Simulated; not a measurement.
Data:

CuCl:
```
CuCl
1.0
    0.00000     2.72409     2.72409
    2.72409     0.00000     2.72409
    2.72409     2.72409     0.00000
Cu Cl
1 1
Direct
  0.00000   0.00000   0.00000
  0.75000   0.75000   0.75000
```

This is the HSE06-relaxed structure.

Task: All from DFT-HSE06 with PAW potentials, unless another level is named. Estimate the band gap.

Result: 2.35 eV (direct).

Task: What about the valence-band maximum?

Result: at Γ.

Space group F-43m (zinc blende). Symmetry was held in the HSE06 relaxation. The run is not spin-polarised. The hybrid was solved on a coarse mesh, the path and, where they were found, the r²SCAN edge points; its band edges are the extreme levels among these.

Potentials: the later of the program's two PAW sets.
